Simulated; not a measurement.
NbSi2:
```cif
data_Nb3Si6
_chemical_formula_sum 'Nb3 Si6'
_space_group_name_H-M_alt 'P 1'
_space_group_IT_number 1
_cell_length_a 4.79613
_cell_length_b 4.79613
_cell_length_c 6.57792
_cell_angle_alpha 90.000
_cell_angle_beta 90.000
_cell_angle_gamma 120.000
loop_
_space_group_symop_operation_xyz
  'x, y, z'
loop_
_atom_site_label
_atom_site_type_symbol
_atom_site_fract_x
_atom_site_fract_y
_atom_site_fract_z
_atom_site_occupancy
Nb1 Nb 0.50000 0.50000 0.66667 1
Nb2 Nb 0.00000 0.50000 0.33333 1
Nb3 Nb 0.50000 0.00000 0.00000 1
Si1 Si 0.68344 0.84172 0.33333 1
Si2 Si 0.84172 0.68344 0.00000 1
Si3 Si 0.15828 0.84172 0.66667 1
Si4 Si 0.31656 0.15828 0.33333 1
Si5 Si 0.15828 0.31656 0.00000 1
Si6 Si 0.84172 0.15828 0.66667 1
```

Relaxed with DFT-r²SCAN with PAW potentials. Indices refer to the conventional cell of P6_422, a = b = 4.7961 Å, c = 6.5779 Å, α = β = 90.00°, γ = 120.00°.

**Question.** Simulate the powder diffraction pattern (Cu Kα1, λ = 1.54056 Å; lines above 1 %) up to 2θ = 90°.

**Answer.** Simulated powder pattern, Cu Kα1, λ = 1.54056 Å (kinematic, ideal powder, no thermal factors, no anomalous dispersion; the 30 strongest lines at most, above 1 %, up to 2θ = 90°):

```json
[
 {"2θ (°)": "21.37", "d (Å)": "4.154", "I/Imax (%)": "8.3", "hkl": "(1 0 -1 0)"},
 {"2θ (°)": "25.34", "d (Å)": "3.512", "I/Imax (%)": "67", "hkl": "(1 0 -1 1)"},
 {"2θ (°)": "34.76", "d (Å)": "2.578", "I/Imax (%)": "30", "hkl": "(1 0 -1 2)"},
 {"2θ (°)": "37.47", "d (Å)": "2.398", "I/Imax (%)": "15", "hkl": "(1 1 -2 0)"},
 {"2θ (°)": "39.98", "d (Å)": "2.253", "I/Imax (%)": "100", "hkl": "(1 1 -2 1)"},
 {"2θ (°)": "41.13", "d (Å)": "2.193", "I/Imax (%)": "35", "hkl": "(0003)"},
 {"2θ (°)": "43.54", "d (Å)": "2.077", "I/Imax (%)": "17", "hkl": "(2 0 -2 0)"},
 {"2θ (°)": "46.81", "d (Å)": "1.939", "I/Imax (%)": "2.2", "hkl": "(1 0 -1 3)"},
 {"2θ (°)": "46.85", "d (Å)": "1.938", "I/Imax (%)": "63", "hkl": "(1 1 -2 2)"},
 {"2θ (°)": "56.85", "d (Å)": "1.618", "I/Imax (%)": "8.5", "hkl": "(1 1 -2 3)"},
 {"2θ (°)": "58.77", "d (Å)": "1.570", "I/Imax (%)": "2.6", "hkl": "(2 1 -3 0)"},
 {"2θ (°)": "60.50", "d (Å)": "1.529", "I/Imax (%)": "5.8", "hkl": "(1 0 -1 4)"},
 {"2θ (°)": "60.59", "d (Å)": "1.527", "I/Imax (%)": "11", "hkl": "(2 1 -3 1)"},
 {"2θ (°)": "61.44", "d (Å)": "1.508", "I/Imax (%)": "12", "hkl": "(2 0 -2 3)"},
 {"2θ (°)": "65.87", "d (Å)": "1.417", "I/Imax (%)": "8.1", "hkl": "(2 1 -3 2)"},
 {"2θ (°)": "67.61", "d (Å)": "1.385", "I/Imax (%)": "2.6", "hkl": "(3 0 -3 0)"},
 {"2θ (°)": "69.22", "d (Å)": "1.356", "I/Imax (%)": "19", "hkl": "(1 1 -2 4)"},
 {"2θ (°)": "69.30", "d (Å)": "1.355", "I/Imax (%)": "19", "hkl": "(3 0 -3 1)"},
 {"2θ (°)": "74.24", "d (Å)": "1.276", "I/Imax (%)": "2.6", "hkl": "(2 1 -3 3)"},
 {"2θ (°)": "74.26", "d (Å)": "1.276", "I/Imax (%)": "15", "hkl": "(3 0 -3 2)"},
 {"2θ (°)": "75.78", "d (Å)": "1.254", "I/Imax (%)": "3.0", "hkl": "(1 0 -1 5)"},
 {"2θ (°)": "79.94", "d (Å)": "1.199", "I/Imax (%)": "14", "hkl": "(2 2 -4 0)"},
 {"2θ (°)": "82.29", "d (Å)": "1.171", "I/Imax (%)": "3.1", "hkl": "(3 0 -3 3)"},
 {"2θ (°)": "83.80", "d (Å)": "1.153", "I/Imax (%)": "12", "hkl": "(1 1 -2 5)"},
 {"2θ (°)": "85.43", "d (Å)": "1.136", "I/Imax (%)": "4.1", "hkl": "(2 1 -3 4)"},
 {"2θ (°)": "85.50", "d (Å)": "1.135", "I/Imax (%)": "4.7", "hkl": "(3 1 -4 1)"},
 {"2θ (°)": "89.27", "d (Å)": "1.096", "I/Imax (%)": "3.8", "hkl": "(0006)"}
]
```

The workflow started from a Materials Project entry (that database holds measured and hypothetical structures alike); the Crystallography Open Database files this formula in space group No. 181, but the cells were not matched. Its standing as an ambient phase is unchecked. Symmetry was held in the r²SCAN relaxation; its stability against distortions is not shown here. The run is not spin-polarised.

Potentials: the later of the program's two PAW sets.
